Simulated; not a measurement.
ZnSnN2 (space group Pna2_1). The slice is one period of a (010) plane (indices of the conventional cell) through atoms, with edges u (5.47 Å) and v (5.83 Å, at 90° to u); positions are given as fractions (u, v). Atoms: Zn at (0.50, 0.67); Sn at (0.00, 0.00); N at (0.38, 0.00); N at (0.87, 0.67).

Computed with PBEsol (plane waves to 420 eV, PAW, scalar-relativistic). k mesh 5×4×5. Near the nuclei the fields are pseudised (PAW); where an atom keeps semicore shells as valence, they peak there. This structure of ZnSnN2 comes from the Materials Project and wasn't matched to a measured cell, so whether it has been observed is unchecked. ZnSnN2 was relaxed with its symmetry unable to fall.

```
|       .-+#*=.            |
|       .=#@%=:            |
|       .:+*+-.            |
|        .:::.             |
|                     .... |
|                    .::::.|
|.                  .:===-:|
|.                  .-+=---|
|:.                 .-+: -=|
|:.                 .-=::==|
|:.                 .:-=+*=|
|.             .     .:-==:|
|                     ..::.|
|                          |
|                          |
|                          |
|                          |
|                          |
|                          |
|                          |
|                          |
|                          |
|        ....              |
|       .:--:.             |
|       .-+*=:.            |
|       :=#%+:.            |
|       .---:.             |
|       ..  .:.            |
```
Scale: ten equal steps from 0.000 (start of ' ') to 0.100 (end of '@'), in the order ' .:-=+*#%@'. Values: density of the highest valence band (whole band, smooth part) in e/Å³. The map has 26 points along u (one character each, u = 0 at the left) and 28 along v (v = 0 in the bottom row). 

**Question.** Around which element is the density of the highest valence band (whole band, smooth part) largest on this plane?

**Answer.** N. Mean over a disc round each atom, of radius 0.45 times the shortest bond: N 0.031, Zn 0.003, Sn 0.001 e/Å³.
